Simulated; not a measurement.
Mn3Sn in space group P-3m1 (No. 164; Mn on 6i, Sn on 2d) at seven volumes, DFT-PBEsol with PAW potentials, shape and atoms relaxed at each. One row is withheld.

```json
[
 {"V (Å³/atom)": "12.165", "P (GPa)": "?"},
 {"V (Å³/atom)": "12.566", "P (GPa)": "11.68"},
 {"V (Å³/atom)": "12.967", "P (GPa)": "5.30"},
 {"V (Å³/atom)": "13.368", "P (GPa)": "0.01"},
 {"V (Å³/atom)": "13.769", "P (GPa)": "-4.35"},
 {"V (Å³/atom)": "14.170", "P (GPa)": "-7.91"},
 {"V (Å³/atom)": "14.571", "P (GPa)": "-10.78"}
]
```

Task: Fit the shown pressures and predict the withheld one.

Result: Third-order Birch–Murnaghan: P = (3/2)B₀(x^(7/2) − x^(5/2))[1 + (3/4)(B′ − 4)(x − 1)] with x = (V₀/V)^(2/3). Least squares on the six rows gives V₀ = 13.368 Å³/atom, B₀ = 159.2 GPa, B′ = 5.55. At V = 12.165, x = 1.0649 and P = 19.50 GPa. The run itself gave 19.33 GPa.

The workflow started from an entry of the Crystallography Open Database (COD); filed under space group No. 194. The collinear spin order, which doubles the cell along c, lowers this to No. 164. Whether it is the stable phase at ambient conditions was not checked. The PBEsol relaxation kept the symmetry of its start, as lowered by the spin order; whether a distortion lowers the energy is not shown. Spin order of the final state: antiferromagnetic, chosen from 5 collinear starts compared on coarse meshes (ties went to the first, and starts can fall back to one state), not the ground state: real Mn3Sn is a non-collinear, triangular antiferromagnet, an order that was not tried. The volume moved by -15 % from the start of the relaxation. Its formation energy is positive at this level and in this spin order. The volume fell by over 15 % from the filed cell, so the fitted V₀ and B₀ describe this collinear PBEsol state and not the real material. Scalar-relativistic: spin–orbit coupling is off unless named, which matters more the heavier the elements.

Potentials: the earlier of the program's two PAW sets. The files were generated under PBE; for other functionals the program regenerates the frozen cores, and for LDA and PBEsol the local potential too.
